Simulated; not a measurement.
**Al₂BN₃ and its competing phases**

Theory: DFT PBE, scalar-relativistic, plane waves, PAW. All cells share a 420 eV cutoff and Γ-centred k meshes spaced at most about 0.3 Å⁻¹ (2π included). No spin polarisation.

Energies over the elements count from the elements' standard structures at the same level (N₂ as a molecule), with no fitted energy shifts.

Temperature and zero-point effects are left out. No dispersion correction is applied, so the spacing and binding between layers, chains or molecules are poorly described (BN P6_3/mmc).

The competitors are the elements and 6 reference phases of this chemical system (from databases or known types, among them AlBN2, AlN, B13N2, BN), relaxed at the same level; other known phases may be missing.

The candidate was reached from: Al and B ordered on wurtzite sites.

```
Al B N
1.0
     2.96671    0.00000    0.00000
    -1.48335    2.56925    0.00000
     0.00000    0.00000   14.41085
Al B N
4 2 6
Direct
  0.66667 0.33333 0.17188
  0.66667 0.33333 0.49290
  0.33333 0.66667 0.67188
  0.33333 0.66667 0.99291
  0.66667 0.33333 0.84098
  0.33333 0.66667 0.34098
  0.66667 0.33333 0.30424
  0.66667 0.33333 0.62352
  0.66667 0.33333 0.94647
  0.33333 0.66667 0.12352
  0.33333 0.66667 0.44647
  0.33333 0.66667 0.80424
```

**Question.** Where does it stand against these competitors?

**Answer.** Not stable. Its formation energy is -1.001 eV/atom. The lowest competing mixture at this composition is this:

```csv
phase,space group,source,share of atoms,ΔE_f (eV/atom)
AlN,P6_3mc (No. 186),COD,0.6667,-1.368
BN,P6_3/mmc (No. 194),Materials Project,0.3333,-1.252
```

The mixture lies at -1.329 eV/atom, and the candidate lies 0.33 eV/atom above it. The candidate matches no cell in the subsets of the Crystallography Open Database and the Materials Project at hand. The margin is far too high for a likely synthesis.
